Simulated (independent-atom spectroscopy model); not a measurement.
Simulated: angle-resolved photoelectron peak ratio of a uniform film on a substrate, with effective attenuation lengths from TPP-2M inelastic mean free paths (nominal band gaps) corrected for elastic scattering by the single-scattering albedo, Dirac-Hartree-Slater cross sections, magic-angle geometry in the dipole approximation. Angles are from the surface normal. Film SnO₂ (6.19 g/cm³) on Si (2.33 g/cm³), photon energy 1253.6 eV, peaks Sn 3d5/2 (film) and Si 2s (substrate).

Attenuation lengths: 1.25 nm for the film peak in the film, 1.68 nm for the substrate peak in the film and 2.33 nm in the substrate.

**Question.** The model is R = R∞·[1 − exp(−d/(L_f cos θ))]/exp(−d/(L_s cos θ)), with L_f and L_s the lengths of the film and substrate peaks in the film, and R∞ = 4.431 the ratio of the two bulk signals. How thick is the film?

```csv
emission angle (°),film/substrate ratio
0,1.29
10,1.31
20,1.38
30,1.51
40,1.73
45,1.88
50,2.09
55,2.38
```

**Answer.** d = 0.34 nm. At normal emission 1 − exp(−d/L_f) = 0.238 and exp(−d/L_s) = 0.817, which gives R ≈ 1.29.
